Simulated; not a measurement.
## Guessed and relaxed cells of LuZrO3

The guess for LuZrO3 was proposed by analogy with related compounds (Pmm2, No. 25). Its size is a guess.

start.cif

```cif
data_structure
_symmetry_space_group_name_H-M 'Pmm2'
_symmetry_Int_Tables_number 25
_cell_length_a 3.5500
_cell_length_b 3.5500
_cell_length_c 5.1200
_cell_angle_alpha 90.000
_cell_angle_beta 90.000
_cell_angle_gamma 90.000
_cell_volume 64.52
loop_
_atom_site_label
_atom_site_type_symbol
_atom_site_symmetry_multiplicity
_atom_site_Wyckoff_symbol
_atom_site_fract_x
_atom_site_fract_y
_atom_site_fract_z
_atom_site_occupancy
Lu1 Lu 1 a 0.00000 0.00000 0.00000 1
Zr1 Zr 1 d 0.50000 0.50000 0.50000 1
O1 O 1 b 0.00000 0.50000 0.25000 1
O2 O 1 b 0.00000 0.50000 0.75000 1
O3 O 1 c 0.50000 0.00000 0.25000 1
```

Level of theory: DFT PBE, scalar-relativistic, plane waves, PAW. Cutoff 420 eV, Gaussian smearing, Γ-centred meshes. Cell and atoms relax first on a coarse mesh, the cell is then made exact in the group found at 0.06 to 0.08 Å, and last on a converged mesh; the steps can't lower the symmetry of their start. No spin polarisation.

end.cif

```cif
data_structure
_symmetry_space_group_name_H-M 'Pmm2'
_symmetry_Int_Tables_number 25
_cell_length_a 3.4850
_cell_length_b 3.7868
_cell_length_c 5.2707
_cell_angle_alpha 90.000
_cell_angle_beta 90.000
_cell_angle_gamma 90.000
_cell_volume 69.56
loop_
_atom_site_label
_atom_site_type_symbol
_atom_site_symmetry_multiplicity
_atom_site_Wyckoff_symbol
_atom_site_fract_x
_atom_site_fract_y
_atom_site_fract_z
_atom_site_occupancy
Lu1 Lu 1 a 0.00000 0.00000 0.01000 1
Zr1 Zr 1 d 0.50000 0.50000 0.47577 1
O1 O 1 b 0.00000 0.50000 0.22469 1
O2 O 1 b 0.00000 0.50000 0.72620 1
O3 O 1 c 0.50000 0.00000 0.31334 1
```

The symmetry stays Pmm2 (No. 25). The volume per atom grows by 7.8 %, from 12.9 to 13.9 Å³. The shortest distance goes from 2.19 Å (Lu–O and Zr–O) to 2.08 Å (Zr–O).

```
Volume per atom                           : 13.91 Å³
Density                                   : 7.50 g/cm³
Formation energy                          : −3.07 eV/atom
Gap on the 10×8×6 mesh of the 5-atom cell : 0 eV (a metal)
```

The zero of energy is the elements' standard structures at the same level (O₂ as a molecule); no fitted shifts are applied.

The last run used Gaussian smearing of 0.10 eV. An odd number of electrons in the primitive cell allows no gap without spin; a larger cell or a magnetic state could open one. Symmetry constrained the relaxation, so the result can be a saddle point. Another cell of the same search, in P-1, lies 146 meV/atom lower, so this cell isn't the stable form at this level.

Wall-clock times, where recorded: PBE single point (5 atoms), 23 s on one thread; PBE cell relaxation (4 runs, 5 to 20 atoms), 13 s to 4.8 min each on 1 to 4 threads. They ran on Intel Xeon 6975P-C (Granite Rapids). Launch command of the longest: `dft run input.yaml --threads 4 --pin off --max-ram 10240MiB --backend cpu --events-out ev --progress --plain --runs-dir out`. Each time covers all that its run computed. The hosts were shared with other jobs. The program was a development build.
